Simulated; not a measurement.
WC in space group P2_13 (No. 198; W on 4a, C on 4a) at seven volumes, the unnamed program at the PBE level (PAW), atoms relaxed at each in a fixed cubic cell. One row is withheld.

| V (Å³/atom) | P (GPa) |
|---|---|
| 9.699 | 35.23 |
| 10.019 | 20.44 |
| 10.339 | ? |
| 10.659 | -0.01 |
| 10.978 | -6.65 |
| 11.298 | -12.79 |
| 11.618 | -17.44 |

Question: Fit the shown pressures and predict the withheld one.

Answer: P = (3/2)B₀(x^(7/2) − x^(5/2))[1 + (3/4)(B′ − 4)(x − 1)] with x = (V₀/V)^(2/3). Least squares on the six rows gives V₀ = 10.665 Å³/atom, B₀ = 270 GPa, B′ = 6.71. At V = 10.339, x = 1.0209 and P = 9.30 GPa. The run itself gave 8.48 GPa.

The cell is a constructed one: a structure type filled with these elements; neither database checked (COD, Materials Project) lists it. It is not the phase usual at ambient conditions (space group No. 187). The cell was relaxed with PBE under the symmetry of its start; whether a distortion lowers the energy is not shown. The run is not spin-polarised. Scalar-relativistic: spin–orbit coupling is off unless named, which matters more the heavier the elements.

Potentials: the later of the program's two PAW sets.
